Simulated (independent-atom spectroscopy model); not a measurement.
Calculated thin-foil intensities (RBEB ionisation, xraylib yields and rates) for an ideal detector. Only a fixed set of main lines is modelled (Kα, Kβ; from Sc Lℓ, Lη, Lα, Lβ1-4,6,15, Lγ1-3; from Gd Mα and Mβ, which are rough), and Siegbahn partners within 80 eV are merged at their weighted mean. Lines under 0.5 % are left out. Conditions: 200 keV beam, spectrum up to 20 keV.

Task: Every element of the compound shows at least one peak. Which elements are present, and in what ratio?

```csv
energy (keV),relative intensity
0.811,0.95
0.929,15.3
0.949,3.9
1.022,0.77
2.307,100.0
2.464,6.2
3.045,0.56
3.443,15.0
3.663,6.4
3.734,2.7
3.905,1.8
4.132,0.77
4.376,0.52
4.633,1.7
5.146,0.53
5.228,44.0
5.722,19.3
5.723,2.9
5.829,4.3
6.090,7.2
6.604,3.3
6.894,1.7
8.041,14.6
8.905,2.0
```

In this model the signal per atom, relative to the largest, is 1.00 for the peak at 0.929, 0.934 for the peak at 2.307, 0.982 for the peak at 3.443, 0.958 for the peak at 5.228.

Result: Nd₃CuSnS₇. Assignments: 0.811 Cu Lℓ, 0.929 Cu Lα1,2, 0.949 Cu Lβ1, 1.022 Cu Lβ3,4, 2.307 S Kα1,2, 2.464 S Kβ1,3, 3.045 Sn Lℓ, 3.443 Sn Lα1,2, 3.663 Sn Lβ1, 3.734 Sn Lβ3,4, 3.905 Sn Lβ2,15, 4.132 Sn Lγ1, 4.376 Sn Lγ2,3, 4.633 Nd Lℓ, 5.146 Nd Lη, 5.228 Nd Lα1,2, 5.722 Nd Lβ1, 5.723 Nd Lβ4, 5.829 Nd Lβ3, 6.090 Nd Lβ2,15, 6.604 Nd Lγ1, 6.894 Nd Lγ2,3, 8.041 Cu Kα1,2, 8.905 Cu Kβ1,3. Intensity over signal per atom gives Cu 15.3/1.00 ≈ 15, S 100.0/0.934 ≈ 110, Sn 15.0/0.982 ≈ 15, Nd 44.0/0.958 ≈ 46, in the ratio 1 : 7 : 1 : 3.
